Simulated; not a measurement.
## MnB5: balancing the decomposition

All numbers below come from an electronic-structure code, DFT PBE, scalar-relativistic, plane waves, PAW. All cells share a 420 eV cutoff and Γ-centred k meshes spaced about 0.3 Å⁻¹ or finer (0.25 for metals, 2π included). Spin is collinear.

Formation energies are uncorrected and refer to the elements' standard structures at the same level.

These are static total energies at zero pressure. Another magnetic order may lie lower.

A trial structure of MnB5 (reached from: a cell proposed by chemical analogy; relaxed: space group R-3m (No. 166), a = 2.922 Å, c = 18.061 Å) has a formation energy of 0.087 eV/atom. It holds B–B nets (shortest 1.61 Å). At its composition the lowest mixture among the elements and 5 reference phases computed alike (others may be missing) consists of these:

```tsv
phase	source	ΔE_f (eV/atom)
B (solid)	element	0.000
MnB4 (Pnnm)	Materials Project	-0.281
```

Question: Write the balanced decomposition and find its energy per atom, per formula unit and per mole of formula units.

Answer: Balancing Mn and B gives MnB5 → B + MnB4. The left side holds 6 atoms, and the products take 1/6 (B) and 5/6 (MnB4) of them. The mixture therefore lies at 1/6 × (0.000) + 5/6 × (-0.281) = -0.234 eV/atom. The reaction energy is -0.234 − (0.087) = -0.321 eV/atom. Times 6 atoms that is -1.926 eV per MnB5, and times 96.485 it is -186 kJ per mole of MnB5. Decomposition is downhill, so the trial structure is unstable against this mixture.
